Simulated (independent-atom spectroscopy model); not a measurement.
Model calculation of the refractive index n = 1 − δ + i β from Henke atomic scattering factors, independent atoms; the tables cover 30 eV to 30 keV.

The intended calculation: Sr₂La₃FeCo₄O₁₅, density 6.398 g/cm³, photon energy 22162.9 eV.

**Question.** This was typed. What does the program do?

```yaml
formula: Sr2La3FeCo4O15
density: 0.6398   # g/cm3
photon_energy: 22162.9   # eV
```

**Answer.** It runs and returns δ = 2.411e-07, β = 6.140e-09. The density was typed ten times too small, and δ and β scale with it. The sound input gives δ = 2.411e-06 and β = 6.140e-08.
